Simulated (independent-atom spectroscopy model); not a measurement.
**Ion backscattering of Pr₅CuBi₃**

Material: Pr₅CuBi₃, density 8.567 g/cm³ (from a DFT-relaxed cell). Simulated ion backscattering from a thin film (Rutherford cross sections with L'Ecuyer screening, mean atomic weights, no energy loss or resonances); ideal resolution, and atoms about as light as the ion give no peak.

Conditions: 2 MeV ⁴He ions, scattering angle 160°.

```
energy (keV)  assignment  relative intensity  kinematic factor  cross section (b/sr)
        1566          Cu                 4.1            0.7830                  1.14
        1791          Pr                84.7            0.8956                  4.73
        1857          Bi               100.0            0.9284                  9.31
```

Q: How do the shares of the listed intensity compare with the atomic fractions?

A: Bi: 53.0 % of the intensity, 33.3 % of the atoms; Pr: 44.9 % of the intensity, 55.6 % of the atoms; Cu: 2.2 % of the intensity, 11.1 % of the atoms. The Rutherford cross section grows roughly as Z².
